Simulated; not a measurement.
Input:

HgS (cinnabar type, space group P3_221)

```yaml
crystal:
  lattice:
    - [4.13867, 0.00000, 0.00000]
    - [-2.06933, 3.58419, 0.00000]
    - [0.00000, 0.00000, 9.40786]
  atoms:
    - { symbol: Hg, position: [0.71009, 0.00000, 0.66667] }
    - { symbol: Hg, position: [0.00000, 0.71009, 0.33333] }
    - { symbol: Hg, position: [0.28991, 0.28991, 0.00000] }
    - { symbol: S, position: [0.49985, 0.00000, 0.16667] }
    - { symbol: S, position: [0.00000, 0.49985, 0.83333] }
    - { symbol: S, position: [0.50015, 0.50015, 0.50000] }
```

In this cell atom 5 (S, nearest neighbour Hg at 2.387 Å; its periodic images, 4.1 Å or more away, move with it) is moved by u·(1.000, 0.000, 0.000) + v·(0.000, 0.000, 1.000); the rest is frozen.

All values below come from PBEsol (plane waves to 420 eV, PAW, scalar-relativistic). k mesh 8×8×3 (Γ-centred), Fermi-Dirac smearing 0.05 eV. E stands for the smeared free energy. Points where atoms come too close for the PAW data are left out (x in tables, blank in figures). HgS was relaxed with its symmetry unable to fall. Spin-orbit coupling is left out, though Hg is heavy. ΔE is measured from the undisplaced structure. Axes are in Å.

The scan covers u from -0.600 to 0.600 Å in 7 points and v from -0.600 to 0.600 Å in 7 points.

Q: In which direction of the plane is the atom held most weakly?

A: 151° from u towards v.

Q: What are the two principal curvatures of the energy at the centre?

A: 2.5 and 10.7 eV/Å².

(A displaced cell: forces are minus the slopes of the energy, force constants its curvatures, and phonons follow from these.)
